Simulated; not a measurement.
**Is this LaScCl6 stable against decomposition?**

The calculation used DFT PBE, scalar-relativistic, plane waves, PAW. Settings: cutoff 420 eV, Γ-centred meshes spaced at most about 0.3 Å⁻¹ (2π included), Gaussian smearing. No spin polarisation.

The zero of energy is the elements' standard structures at the same level (Cl₂ as a molecule); no fitted shifts are applied.

These are static total energies at zero pressure. No dispersion correction is applied, so the spacing and binding between layers, chains or molecules are poorly described (ScCl3 R-3).

The competitors are the elements and 6 reference phases of this chemical system (from databases or known types: LaCl, LaCl3, Sc5Cl8, Sc7Cl10, ScCl, ScCl3), relaxed at the same level; other known phases may be missing.

The candidate was reached from: random cell.

```yaml
crystal:
  lattice:
    - [0.00000, 5.28605, 5.28605]
    - [5.28605, 0.00000, 5.28605]
    - [5.28605, 5.28605, 0.00000]
  atoms:
    - { symbol: La, position: [0.00000, 0.00000, 0.00000] }
    - { symbol: Sc, position: [0.50000, 0.50000, 0.50000] }
    - { symbol: Cl, position: [0.26368, 0.73632, 0.73632] }
    - { symbol: Cl, position: [0.73632, 0.26368, 0.26368] }
    - { symbol: Cl, position: [0.73632, 0.26368, 0.73632] }
    - { symbol: Cl, position: [0.26368, 0.73632, 0.26368] }
    - { symbol: Cl, position: [0.73632, 0.73632, 0.26368] }
    - { symbol: Cl, position: [0.26368, 0.26368, 0.73632] }
```

The lowest competing mixture at this composition:

```json
{"phase": "LaCl3", "space group": "P6_3/m (No. 176)", "source": "Materials Project", "share of atoms": "0.5000", "ΔE_f (eV/atom)": "-2.461"}
{"phase": "ScCl3", "space group": "R-3 (No. 148)", "source": "Materials Project", "share of atoms": "0.5000", "ΔE_f (eV/atom)": "-2.179"}
```

Question: What are the hull's energy here, the candidate's formation energy and its margin?

Answer: The hull lies at -2.320 eV/atom, the weighted sum of the last column. The candidate has -2.227 eV/atom, which is 93 meV/atom above it. The candidate matches no cell in the subsets of the Crystallography Open Database and the Materials Project at hand. Checks: imaginary modes at Γ (to 31i cm⁻¹). So it is a saddle point, neither stable nor metastable.
